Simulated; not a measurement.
A scan (energy against volume; even scaling of the relaxed cell, symmetry kept) gave these values. Computed with PBEsol (plane waves to 420 eV, PAW, scalar-relativistic).

The bulk modulus B₀ (third-order Birch-Murnaghan fit) is 270 GPa and the pressure derivative B₀′ (fit) is 4.6. The equilibrium volume of the fit is 16.52 Å³/atom.

Question: Of these crystals, all scanned alike, which one is it?
A. hypothetical Ir (diamond)
B. Ga₂Au (fluorite type, space group Fm-3m)
C. ZrIr₂ (cubic Laves, MgCu2 type)
D. hypothetical Sn (open sodalite-type framework, space group Im-3m, not bcc)

Answer: C, ZrIr₂ (cubic Laves, MgCu2 type). The others have, for the bulk modulus: Ir 205 GPa, Ga2Au 86.9 GPa, Sn 31.7 GPa

All were relaxed with their symmetry unable to fall. Ir is run without spin polarisation. Ir was placed on the diamond prototype; in this space group it isn't among the measured cells at hand, so it is a hypothetical phase, unless it forms under other conditions; the measured ambient cells at hand have space group No. 225. Sn was placed on the sites of a sodalite-type framework, where each atom has four neighbours; it is a hypothetical phase, not the bcc tin of high pressure, which has the same space group; the measured ambient cells at hand have space group No. 141 or 227. Spin-orbit coupling is left out. ZrIr2 is run without spin polarisation.

(A scan under strain: stresses follow from slopes of the energy per volume, elastic moduli from its curvatures.)
